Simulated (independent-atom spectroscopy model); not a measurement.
X-ray reflectivity of TiSi₂ / CaF₂ / InP

Simulated: specular X-ray reflectivity by Parratt recursion with Névot-Croce roughness and Henke factors; no beam divergence or background; θ is the grazing angle of incidence, not 2θ. Photon energy 8047.8 eV; layers from the top.

```
layer  density (g/cm³)  thickness (nm)  roughness of its top (nm)
TiSi₂             3.62            4.61                       0.67
 CaF₂             2.76            2.74                       0.42
  InP             4.81       substrate                       0.64
```

```tsv
θ (°)	log₁₀ R
0.1	-0.02
0.15	-0.03
0.2	-0.05
0.25	-0.09
0.3	-0.48
0.35	-1.81
0.4	-2.19
0.45	-2.06
0.5	-2.03
0.55	-2.08
0.6	-2.18
0.65	-2.33
0.7	-2.52
0.75	-2.77
0.8	-3.08
0.85	-3.48
0.9	-4.04
0.95	-4.82
1	-4.64
1.05	-4.23
1.1	-4.04
1.15	-3.97
1.2	-3.98
1.25	-4.05
1.3	-4.17
1.35	-4.34
1.4	-4.54
1.45	-4.78
1.5	-5.03
1.55	-5.23
1.6	-5.34
1.65	-5.38
1.7	-5.41
1.75	-5.48
1.8	-5.59
1.85	-5.77
1.9	-6.03
1.95	-6.43
2	-7.12
2.05	-8.07
2.1	-7.04
2.15	-6.62
2.2	-6.41
2.25	-6.32
2.3	-6.29
2.35	-6.32
2.4	-6.39
2.45	-6.49
2.5	-6.63
2.55	-6.81
```

The reflectivity stays below one half from 0.3° on. Away from its ends the grid shows 3 minima deeper than 0.02 in log₁₀ R, and log₁₀ R is -6.8 at 2.55°.
